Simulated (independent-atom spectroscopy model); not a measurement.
Simulated survey. Each area is atoms × Dirac-Hartree-Slater cross section × dipole angular factor (unpolarised light) × TPP-2M mean free path, with flat transmission and tabulated elemental binding energies, so there are no chemical shifts. The TPP-2M gap parameter is set to 0, which shortens the paths if the solid is an insulator. At this photon energy non-dipole terms are ignored and TPP-2M is extrapolated. Listed are full shells bound by more than 14 eV, with kinetic energy above 150 eV and area above 1 % of the strongest (a doublet is listed only if both partners pass the cuts on binding and kinetic energy, and then whole if its stronger partner passes 1 %); Auger lines and the 2s levels of N, O and F are left out, and shallow levels are bands in real solids. Conditions: photon energy 9251.7 eV, 54.7° between source and analyser; density 5.328 g/cm³.

Task: Which composition gives this spectrum?

```
binding energy (eV)  relative intensity
               21.1                 1.9
               37.5                 1.0
              120.5                 4.8
              224.6                 8.3
              230.9                 3.9
              243.3                 4.9
              319.2                 5.9
              980.4                13.3
             1003.3                 9.8
             1297.0                35.2
             1403.0                20.5
             1575.0                21.7
             2472.0                46.0
             6208.0               100.0
             6722.0                51.4
             7126.0                32.6
```

In this model the signal per atom, relative to the largest, is 1.00 for the peak at 6208.0, 0.230 for the peak at 2472.0.

A. NdS₂
B. Nd₅S₄
C. NdS
D. Nd₃S₄

Result: A. Assignments: 21.1 Nd 5p, 37.5 Nd 5s, 120.5 Nd 4d, 224.6 Nd 4p3/2, 230.9 S 2s, 243.3 Nd 4p1/2, 319.2 Nd 4s, 980.4 Nd 3d5/2, 1003.3 Nd 3d3/2, 1297.0 Nd 3p3/2, 1403.0 Nd 3p1/2, 1575.0 Nd 3s, 2472.0 S 1s, 6208.0 Nd 2p3/2, 6722.0 Nd 2p1/2, 7126.0 Nd 2s. Intensity over signal per atom gives Nd 100.0/1.00 ≈ 100, S 46.0/0.230 ≈ 200, in the ratio 1 : 2.
